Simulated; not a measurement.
Relaxed-ion elastic tensor of Be (fcc (Cu type), Fm-3m) in GPa (Voigt order), PBEsol in a plane-wave PAW code; density 1.92 g/cm³, 7.80 Å³ per atom.

```tsv
	1	2	3	4	5	6
1	212	74.7	74.7	0.0	0.0	0.0
2	74.7	212	74.7	0.0	0.0	0.0
3	74.7	74.7	212	0.0	0.0	0.0
4	0.0	0.0	0.0	161	0.0	0.0
5	0.0	0.0	0.0	0.0	161	0.0
6	0.0	0.0	0.0	0.0	0.0	161
```

### Question
Is the crystal mechanically stable?

### Answer
Yes: the smallest eigenvalue of C is 138 GPa.

### Question
Work out the Voigt, Reuss and Hill averages.

### Answer
K_V = 121, K_R = 121, K_H = 121; G_V = 124, G_R = 105, G_H = 114 GPa.

### Question
Give Young's modulus, Poisson's ratio, Pugh's ratio and the universal anisotropy index.

### Answer
E = 9KG/(3K + G) = 260 GPa; ν = 0.14; K/G = 1.06 (brittle by the Pugh limit of 1.75); A_U = 5G_V/G_R + K_V/K_R − 6 = 0.92.

### Question
Estimate the sound speeds and the Debye temperature.

### Answer
v_l = √((K + 4G/3)/ρ) = 11900 m/s, v_t = √(G/ρ) = 7710 m/s, mean 8470 m/s; Θ = (h/k)(3n/4πV)^(1/3) v_m = 1270 K.

### Question
Give the Zener ratio and Young's modulus along [100], [110] and [111].

### Answer
A = 2C44/(C11 − C12) = 2.33; 1/E = S11 − 2(S11 − S12 − S44/2)Γ with Γ = 0, 1/4, 1/3 gives 173, 271, 333 GPa.

The start of the workflow was typed in or built on a structure type; neither database checked (COD, Materials Project) lists it. It is not the phase usual at ambient conditions (space group No. 194). Symmetry was held in the PBEsol relaxation; whether a distortion lowers the energy is not shown. As this level gives no gap, shear constants depend on the k-mesh and smearing (Fermi–Dirac, 0.1 eV here).

Potentials: the earlier of the program's two PAW sets. The files were generated under PBE; for other functionals the program regenerates the frozen cores, and for LDA and PBEsol the local potential too.
